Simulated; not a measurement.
Data:

AgI:
```yaml
crystal:
  lattice:
    - [4.47283, 0.00000, 0.00000]
    - [-2.23641, 3.87358, 0.00000]
    - [0.00000, 0.00000, 14.96926]
  atoms:
    - { symbol: Ag, position: [0.00000, 0.00000, 0.32295] }
    - { symbol: Ag, position: [0.00000, 0.00000, 0.82295] }
    - { symbol: Ag, position: [0.66667, 0.33333, 0.42712] }
    - { symbol: Ag, position: [0.33333, 0.66667, 0.92712] }
    - { symbol: I, position: [0.00000, 0.00000, 0.01449] }
    - { symbol: I, position: [0.00000, 0.00000, 0.51449] }
    - { symbol: I, position: [0.66667, 0.33333, 0.23544] }
    - { symbol: I, position: [0.33333, 0.66667, 0.73544] }
```

This is the r²SCAN+D4-relaxed structure. Tensor components refer to the Cartesian frame of this cell.

All from r²SCAN+D4 in a plane-wave PAW code, unless another level is named. Give the bulk modulus (Birch–Murnaghan fit).

15.8 GPa.

And the elastic constants (relaxed ions, GPa)?

C11 = 31.4, C12 = 20.0, C13 = 8.4, C33 = 22.6, C44 = 5.3.

Space group P6_3mc. The first step of the workflow began from a Materials Project structure, measured or hypothetical. Its sites differ from those of the usual phase in this space group: another stacking or structure type. Symmetry was held in the r²SCAN+D4 relaxation; its stability against distortions is not shown here. No spin polarisation was allowed. Scalar-relativistic: spin–orbit coupling is off unless named, which matters more the heavier the elements.

Potentials: the later of the program's two PAW sets.
